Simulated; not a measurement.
Property card for MgO

MgO:
```xyz
12
Lattice="3.2257 0.0000 0.0000 -1.6129 2.7936 0.0000 0.0000 0.0000 15.3053" Properties=species:S:1:pos:R:3 pbc="T T T"
Mg     1.6129     0.9312     9.9203
Mg     1.6129     0.9312    14.9892
Mg     0.0000     1.8624    12.4547
Mg     0.0000     1.8624     7.3765
Mg     0.0000     1.8624     2.2581
Mg     0.0000     0.0000     4.8021
O      1.6129     0.9312    13.0344
O      1.6129     0.9312     7.9650
O      0.0000     1.8624     0.2834
O      0.0000     1.8624    10.5000
O      0.0000     1.8624     5.4017
O      0.0000     0.0000     2.8467
```

Space group P3m1 (No. 156); conventional cell a = 3.226 Å, b = 3.226 Å, c = 15.305 Å, α = 90.00°, β = 90.00°, γ = 120.00°.

Method: plane-wave PAW LDA. The cell and atoms are relaxed at this level. Other levels are named where they apply.

### Cell and energy

```
Property                                                       Value
-----------------------------------------------------  -------------
Volume per atom                                             11.49 Å³
Density                                                   2.91 g/cm³
Formation energy from the elements (no fitted shifts)  -2.76 eV/atom
```

### Electronic structure

```
Item                                                                                        Result
--------------------------------------------------------------  ----------------------------------
Band gap                                                                          3.66 eV (direct)
Valence-band maximum                                                                          at Γ
Conduction-band minimum                                                                       at Γ
Electron effective mass                                                        0.35 mₑ (isotropic)
Weight of the conduction-edge state by species (Voronoi cells)                     Mg 52 %, O 48 %
Hole effective mass                                             0.38, 10, 10 mₑ (principal values)
Weight of the valence-edge state by species (Voronoi cells)                         O 93 %, Mg 7 %
```

### Mechanics

```
Quantity                                                                                                                 Result
-----------------------------------------------------------  ------------------------------------------------------------------
Bulk modulus (Birch–Murnaghan fit)                                                                                      128 GPa
Pressure derivative B′                                                                                                      3.7
Elastic constants (relaxed ions, GPa)                        C11 = 201, C12 = 112, C13 = 90.2, C14 = 0.0, C33 = 180, C44 = 51.4
Mechanical stability                                                                     stable (all eigenvalues of C positive)
Hill bulk and shear moduli                                                                                     129 and 48.8 GPa
Young's modulus                                                                                                         130 GPa
Poisson's ratio                                                                                                            0.33
Debye temperature from the elastic constants                                                                              606 K
Piezoelectric stress constants (proper, relaxed ions, C/m²)                     e15 = e24 = 0.44, e31 = e32 = 0.63, e33 = -1.48
```

### Dielectric response

```
Quantity                                                                                 Result
--------------------------------------------------------  -------------------------------------
Electronic dielectric constant ε∞ (DFPT)                              3.01 (xx = yy), 3.08 (zz)
Static dielectric constant ε0 (ions relaxed, cell fixed)              5.57 (xx = yy), 6.30 (zz)
Born charges (a third of the trace)                       Mg +1.81 to +1.82, O -1.82 to -1.81 e
```

### Phonons

```
Quantity                                                                  Result
--------------------------------------------------  ----------------------------
Highest zone-centre frequency (without LO–TO term)                      680 cm⁻¹
Zone-centre stability                                     no imaginary mode at Γ
Dynamical stability on the path                     stable (no imaginary branch)
Zero-point energy                                                  75.9 meV/atom
Vibrational entropy at 300 K                             14.8 J/(K·mol of atoms)
```

The workflow started from a Materials Project entry (that database holds measured and hypothetical structures alike); the Crystallography Open Database copy checked does not list it. It is not the phase usual at ambient conditions (space group No. 225). The cell was relaxed with LDA under the symmetry of its start. The references are the lowest solids computed at this level, not always the standard phases (solids in place of the gases).

Potentials: the later of the program's two PAW sets.
